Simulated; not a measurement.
RbH (rock salt)

```yaml
crystal:
  lattice:
    - [0.00000, 3.00308, 3.00308]
    - [3.00308, 0.00000, 3.00308]
    - [3.00308, 3.00308, 0.00000]
  atoms:
    - { symbol: Rb, position: [0.50000, 0.50000, 0.50000] }
    - { symbol: H, position: [0.00000, 0.00000, 0.00000] }
```

E(V) scan at fixed shape, V₀ the volume above. Symmetry pins the atoms to their sites.

These are r2SCAN (plane waves to 500 eV, PAW, scalar-relativistic) values and carry that method's errors. k mesh 10×10×10 (Γ-centred), Fermi-Dirac smearing 0.05 eV. Compression counts positive. RbH was relaxed with its symmetry unable to fall.

At one point of the scan the stress tensor (GPa) is:

```
  -0.67     0.00     0.00
   0.00    -0.67     0.00
   0.00     0.00    -0.67
```

Which point is it?
A. V/V₀ = 1.032
B. V/V₀ = 1.096
C. V/V₀ = 1.128
D. V/V₀ = 1.064

D, V/V₀ = 1.064

(A scan under strain: stresses follow from slopes of the energy per volume, elastic moduli from its curvatures.)
